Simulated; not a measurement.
# TaBe3: reading a single point

```yaml
crystal:
  lattice:
    - [0.00000, 3.43165, 0.00000]
    - [3.43165, 0.00000, 0.00000]
    - [1.71583, 1.71583, -3.52806]
  atoms:
    - { symbol: Be, position: [0.75000, 0.25000, 0.50000] }
    - { symbol: Be, position: [0.25000, 0.75000, 0.50000] }
    - { symbol: Ta, position: [0.00000, 0.00000, 0.00000] }
    - { symbol: Be, position: [0.50000, 0.50000, 0.00000] }
```

The numbers come from plane-wave PAW DFT: r2SCAN, no spin polarisation, 500 eV, 11×11×11 Γ-centred k points, fermi-dirac occupations (width 0.1 eV). Nothing was relaxed.

Question: Is it stable against the elements?

Answer: 0.32 eV an atom against the elements' usual phases (free molecules for gases, crystals otherwise, with no correction for O₂ or N₂), so at this geometry it isn't bound against them. Relaxing would lower it.

Question: How is the charge shared?

Answer: Bader charges in e: Ta -2.20, Be +0.70 to +0.80. In the mean Be gives up most and Ta takes most, against the order of Pauling's electronegativities.

Question: Is there a gap?

Answer: It is a metal, with about 2 states/eV a cell as the mean within 0.25 eV of the Fermi level, mostly Ta d (69 %).

Question: What does the stress say?

Answer: The pressure is 12.0 GPa (compression positive), so with the atoms held at these fractions the cell would first expand. The principal stresses 1.9, 17.0, 17.0 GPa differ, so its shape would change too.

Question: Are the atoms at rest?

Answer: The forces vanish by the symmetry of the sites.

Origin: a known structure type with other elements, at an estimated volume, so it need not be a known compound.

The run behind this (4 atoms in its input) took 1.9 min on one thread (processor not recorded). The program was a development build.
